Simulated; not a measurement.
A run. Input:

Input:
```yaml
crystal:
  lattice:
    - [4.0960253941, 0.0, 0.0]
    - [0.0, 4.0960253941, 0.0]
    - [0.0, 0.0, 3.8600159252]
  atoms:
    - { symbol: Nb, position: [0.0, 0.0, 0.0], spin: -0.07 }
    - { symbol: N, position: [0.0, 0.0, 0.5], spin: 0.09 }
    - { symbol: F, position: [0.5, 0.0, 0.0], spin: 0.0 }
    - { symbol: F, position: [0.0, 0.5, 0.0], spin: 0.0 }
kpoints:
  mp_grid: { grid: [10, 10, 11] }
  band_path:
    path:
      - [[0.0, 0.0, 0.0], [0.0, 0.5, 0.0], [0.5, 0.5, 0.0], [0.0, 0.0, 0.0], [0.0, 0.0, 0.5], [0.0, 0.5, 0.5], [0.5, 0.5, 0.5], [0.0, 0.0, 0.5]]  # Γ-X-M-Γ-Z-R-A-Z
      - [[0.0, 0.5, 0.0], [0.0, 0.5, 0.5]]  # X-R
      - [[0.5, 0.5, 0.0], [0.5, 0.5, 0.5]]  # M-A
    npoints: 12
hamiltonian:
  xc: r2scan
  pseudopotentials: { paw: { folder: ./paw }, kind: paw }
magnetization: { spin_polarized: true }
scf:
  n_extra_bands: 9
  convergence: { dr2_threshold: 0.0000000001 }
  occupations: { method: gaussian, width: 0.05 }
checkpoint: { write: metal.run }
output:
  forces: true
  stress: true
  eigenvalues: true
  cutoff_correction: 700 eV
  dos:
    e_range: [-15.0, 12.0]
    de: 0.05
    nscf_kmesh: { grid: [15, 15, 16] }
    projected: { site_lists: { cell: [F, N, Nb] } }
```

Output (shortened):

```
Pseudopotential: Nb, paw, valence charge 13
Pseudopotential: N, paw, valence charge 5
Pseudopotential: F, paw, valence charge 7
Functional definition: r2SCAN
Crystal: 4 atoms, lattice volume = 64.761 Å³
Basis set: ecut = 500 eV, 1655 PW (Γ), exchange–correlation on 120×120×120 points (64 copies of the dense FFT grid, shifted against one another)
Bands: 25, of which v1, the nominal top of the filled ones, is band 16 counted from 1 (15 counted from 0)
Symmetry: 16 space group operations
Space group: P4/mmm (ITA 123), of the structure as read, at distance tolerance 4.0e-5 Å
k-points: 126 of 1100
Starting moments: Σ|m| = 0.16 μB on 2 of 4 sites
SCF iter   1: F=—  HF=-6568.577422 eV  |F-HF|=—  |Δ(HF+E_count)|=         —  Δρ=6.22e-2 (↑6.20e-2 ↓6.22e-2)  dr2=1.14e1  dr2_τ=1.14e-1  dr2_m=5.71e-4  M=0.024 μB ∫|m|=0.101 μB  β_m=1.00  ethr=3.10e-3  ⟨swp⟩=6.1  Hψ=30079  notcnv=0  defer=4
Mixer restart at iter 1: flushing history
preconditioner: auto → Resta (q_TF=auto, 2.426 Å⁻¹)
spin=Collinear: Resta preconditioning applied to the charge; magnetization (m = ρ↑ − ρ↓) channel mixes plain (no charge-response kernel on spin).
SCF iter   2: F=—  HF=-6568.916109 eV  |F-HF|=—  |Δ(HF+E_count)|=   3.39e-1  Δρ=2.93e-2 (↑2.93e-2 ↓2.85e-2)  dr2=3.45e0  dr2_τ=2.14e-2  dr2_m=2.43e-4  M=0.028 μB ∫|m|=0.103 μB  β_m=1.00  ethr=3.10e-3  ⟨swp⟩=2.3  Hψ=12989  notcnv=0  defer=760  κ⁻¹=1.0e0(r=1)
preconditioner: auto → none
SCF iter   3: F=—  HF=-6570.030639 eV  |F-HF|=—  |Δ(HF+E_count)|=    1.11e0  Δρ=1.44e-2 (↑1.44e-2 ↓1.37e-2)  dr2=5.82e-1  dr2_τ=7.60e-3  dr2_m=2.54e-4  M=0.043 μB ∫|m|=0.119 μB  β_m=0.55  ethr=3.10e-3  ⟨swp⟩=2.4  Hψ=12410  notcnv=0  defer=842  κ⁻¹=1.1e-1(r=2)
SCF iter   4: F=—  HF=-6570.361963 eV  |F-HF|=—  |Δ(HF+E_count)|=   3.31e-1  Δρ=7.59e-3 (↑7.45e-3 ↓7.59e-3)  dr2=8.30e-2  dr2_τ=1.45e-3  dr2_m=3.30e-4  M=0.065 μB ∫|m|=0.135 μB  β_m=0.61  ethr=1.82e-3  ⟨swp⟩=2.4  Hψ=11332  notcnv=0  defer=853  κ⁻¹=1.0e-2(r=3)
SCF iter   5: F=—  HF=-6570.414793 eV  |F-HF|=—  |Δ(HF+E_count)|=         —  Δρ=3.21e-3 (↑3.14e-3 ↓3.21e-3)  dr2=1.39e-2  dr2_τ=3.38e-4  dr2_m=1.12e-4  M=0.051 μB ∫|m|=0.154 μB  β_m=1.00  ethr=2.59e-4  ⟨swp⟩=3.0  Hψ=12891  notcnv=0  defer=862
Mixer restart at iter 5: flushing history
SCF iter   6: F=—  HF=-6570.425328 eV  |F-HF|=—  |Δ(HF+E_count)|=   1.05e-2  Δρ=2.33e-3 (↑2.33e-3 ↓2.24e-3)  dr2=7.57e-3  dr2_τ=1.85e-4  dr2_m=2.10e-4  M=0.029 μB ∫|m|=0.175 μB  β_m=0.30  ethr=4.33e-5  ⟨swp⟩=1.0  Hψ=6300  notcnv=0  defer=861  κ⁻¹=1.0e0(r=1)
SCF iter   7: F=—  HF=-6570.439383 eV  |F-HF|=—  |Δ(HF+E_count)|=   1.41e-2  Δρ=6.57e-4 (↑5.63e-4 ↓6.57e-4)  dr2=4.31e-4  dr2_τ=3.96e-5  dr2_m=6.16e-5  M=0.007 μB ∫|m|=0.196 μB  β_m=0.30  ethr=2.36e-5  ⟨swp⟩=2.0  Hψ=11487  notcnv=0  defer=861  κ⁻¹=4.2e-2(r=2)
SCF iter   8: F=—  HF=-6570.440234 eV  |F-HF|=—  |Δ(HF+E_count)|=   8.52e-4  Δρ=5.92e-4 (↑2.88e-4 ↓5.92e-4)  dr2=1.47e-4  dr2_τ=3.57e-6  dr2_m=7.46e-5  M=0.006 μB ∫|m|=0.192 μB  β_m=0.30  ethr=1.35e-6  ⟨swp⟩=2.2  Hψ=9659  notcnv=0  defer=860  κ⁻¹=1.3e-2(r=3)
SCF iter  22: F=-6570.440642 eV  HF=-6570.440642 eV  |F-HF|=5.46e-12  |Δ(HF+E_count)|=  4.19e-10  Δρ=6.20e-8 (↑3.21e-8 ↓6.20e-8)  dr2=1.51e-12  dr2_τ=1.22e-13  dr2_m=1.01e-12  M=0.013 μB ∫|m|=0.149 μB  ethr=1.00e-12  ⟨swp⟩=4.7  Hψ=20059  notcnv=0
SCF 1 converged in 22 iterations: F = -6570.440642 eV  dr2 = 1.51e-12
Stability not checked (another_mixer)
NSCF: frozen V_eff on 111 k-points
NSCF: frozen V_eff on 324 k-points
SCF converged after 22 iterations
Magnetization: 0.0134 μB (16.0067 up, 15.9933 down)
Absolute magnetization: 0.1505 μB (∫|ρ↑−ρ↓|, with the PAW one-centre terms)
Spin contamination: 0.0352 ħ² per cell (⟨S²⟩ above its minimum at these occupations)
Per-site moments (μB) at R_I (Å): [(-0.030764249940962083, 0.7961282845725), (0.06706444846359483, 0.7961282845725), (0.0008421554987625553, 0.844805237533125), (0.0008421554987622538, 0.844805237533125)]
Free energy (F): -6570.440642 eV
Harris-Foulkes:  -6570.440642 eV  (|F-HF|=5.46e-12)
Internal energy: -6570.439060 eV  (E = F + TS)
E sigma→0 (E₀):  -6570.439851 eV
Entropy (-TS):   -0.001582 eV (-0.395 meV/atom)
Estimated correction to a cutoff of 700 eV: -0.019049 eV
Fermi energy:    5.705714 eV
--- Per-component energies (eV) ---
  E_band       = -375.632587
  E_kinetic    = 893.390457
  E_local      = -3058.893545  (includes V_loc(G=0)·N_el)
  E_nonlocal   = 298.732970
  E_hartree    = 1136.343315
  E_xc         = -368.776920
  E_vxc        = -526.088151  (∫ρ·V_xc dr)
  E_paw        = -3642.183548  (= ΣΔE_a)
  E_vpaw       = -290.675411  (= ΣTr[D̂ρ^β])
  E_aug_tail   = 0.000660  (compensation charges beyond the density's cutoff)
  E_vtau       = 35.213808  (kinetic-family band-sum trace: ∫τ·v_τ [+ j·A + Jᵃ·Aᵃ] dr)
  E_ewald      = -1828.767671
  E_core_change = -0.284778  (= ΣΔE_core)
  E_smearing   = -0.001582  (= −TS)
  E_closure    =  0.000000  (closes the sum)
  Σ components = -6570.440642   (vs F -6570.440642, Δ=0.00e0)
  [band-id]    e_kinetic+e_local+e_nonlocal+2·e_hartree+e_vxc+e_vpaw+e_augmentation_tail+e_vtau = -375.632582   (vs E_band -375.632587, Δ=4.76e-6)
--- Forces (eV/Å), atoms counted from 1 ---
  atom   1  Nb     0.00000000     0.00000000     0.00000000
  atom   2  N      0.00000000     0.00000000     0.00000000
  atom   3  F      0.00000000     0.00000000     0.00000000
  atom   4  F      0.00000000     0.00000000     0.00000000
  max |Σ_I F_I| component: 0.0 eV/Å
--- Stress (GPa, compression-positive) ---
        0.013066       0.000000       0.000000
        0.000000       0.013066       0.000000
        0.000000       0.000000      -0.006841
  P = ⅓ Tr σ = 0.0064 GPa (0.064 kbar)
--- Band table (eV; the first three rows and the last of 252) ---
  k-point 0 ↑: bands = ["-52.8621", "-28.3633", "-28.3633", "-27.8686", "-21.2914", "-21.2077", "-8.8564", "-1.7681", "-1.7681", "-0.9108", "-0.8414", "-0.8414", "-0.5573", "4.9051", "4.9051", "5.5494", "5.6558", "5.9477", "5.9477", "7.8632", "8.4623", …
  k-point 1 ↑: bands = ["-52.8619", "-28.3627", "-28.3627", "-27.8781", "-21.2906", "-21.2072", "-8.7337", "-1.7647", "-1.7647", "-0.9260", "-0.8402", "-0.8402", "-0.5694", "4.3278", "4.3278", "4.9140", "5.6614", "6.6480", "6.6480", "7.8678", "8.7034", …
  k-point 2 ↑: bands = ["-52.8613", "-28.3612", "-28.3612", "-27.9033", "-21.2884", "-21.2057", "-8.3825", "-1.7554", "-1.7554", "-0.9643", "-0.8370", "-0.8370", "-0.6019", "3.5634", "3.5686", "3.5686", "5.6765", "7.7574", "7.7574", "7.8797", "9.1456", …
  k-point 125 ↓: bands = ["-52.9058", "-28.7202", "-28.7202", "-28.0095", "-20.4405", "-20.4405", "-6.5977", "-3.9962", "-3.6401", "-2.4836", "-1.7190", "-1.7190", "-0.2357", "0.1938", "3.4996", "3.4996", "7.6072", "10.5590", "10.5590", "11.8317", "12.7774", …
```

Cost: very roughly 2.7 core-minutes on shared cores.

The start of the workflow was typed in or built on a structure type; neither database checked (COD, Materials Project) lists it. Whether it is the stable phase at ambient conditions was not checked. The r²SCAN relaxation kept the symmetry of its start; whether a distortion lowers the energy is not shown. The workflow began spin-polarised and kept only small, opposed moments on Nb and N (absolute magnetization 0.15 μB per cell). The cell computed holds one magnetic atom, so no antiferromagnetic order was within reach. Other orbital occupations within this spin state were not tried. Spin–orbit coupling is left out wherever it is not named.

Potentials: the earlier of the program's two PAW sets. The files were generated under PBE; for other functionals the program regenerates the frozen cores, and for LDA and PBEsol the local potential too.

The program is a plane-wave DFT code.
